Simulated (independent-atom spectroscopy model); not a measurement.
Model calculation of the angle-resolved photoelectron peak ratio of a uniform film on a substrate, with effective attenuation lengths from TPP-2M inelastic mean free paths (nominal band gaps) corrected for elastic scattering by the single-scattering albedo, Dirac-Hartree-Slater cross sections, magic-angle geometry in the dipole approximation. Angles are from the surface normal. Film Si₃N₄ (2.89 g/cm³) on SrTiO₃ (5.12 g/cm³), photon energy 9251.7 eV, peaks Si 1s (film) and Ti 1s (substrate).

Attenuation lengths: 12.2 nm for the film peak in the film, 7.61 nm for the substrate peak in the film and 5.83 nm in the substrate.

Q: The model is R = R∞·[1 − exp(−d/(L_f cos θ))]/exp(−d/(L_s cos θ)), with L_f and L_s the lengths of the film and substrate peaks in the film, and R∞ = 0.8630 the ratio of the two bulk signals. How thick is the film?

```tsv
emission angle (°)	film/substrate ratio
0	2.17
10	2.24
20	2.48
30	2.96
40	3.94
45	4.80
50	6.16
55	8.50
```

A: d = 11 nm. At normal emission 1 − exp(−d/L_f) = 0.593 and exp(−d/L_s) = 0.235, which gives R ≈ 2.17.
